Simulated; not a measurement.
ZrRh:
```cif
data_RhZr
_chemical_formula_sum 'Rh1 Zr1'
_space_group_name_H-M_alt 'P 1'
_space_group_IT_number 1
_cell_length_a 3.22907
_cell_length_b 3.22907
_cell_length_c 3.22907
_cell_angle_alpha 90.000
_cell_angle_beta 90.000
_cell_angle_gamma 90.000
loop_
_space_group_symop_operation_xyz
  'x, y, z'
loop_
_atom_site_label
_atom_site_type_symbol
_atom_site_fract_x
_atom_site_fract_y
_atom_site_fract_z
_atom_site_occupancy
Rh1 Rh 0.00000 0.00000 0.00000 1
Zr1 Zr 0.50000 0.50000 0.50000 1
```

Relaxed with LDA.

Problem. Decompose the optical modes at the zone centre into irreducible representations, and say which are infrared and Raman allowed.

Solution. Point group m-3m: Γ_opt = T1u. Infrared: T1u. Raman: none.

Problem. Assign frequencies (DFPT, the unnamed program at the LDA level (PAW)).

Solution. T1u 165 cm⁻¹.

Space group Pm-3m (CsCl type). The workflow started from an entry of the Crystallography Open Database (COD), which files this formula under 2 space groups. Whether it is the stable phase at ambient conditions was not checked. The LDA relaxation kept the symmetry of its start; of distortions, only those at the zone centre were tested. No spin polarisation was allowed. As this level gives no gap, phonon frequencies hold no LO–TO term and depend on the k-mesh and smearing (Fermi–Dirac, 0.1 eV here).

Potentials: the later of the program's two PAW sets.
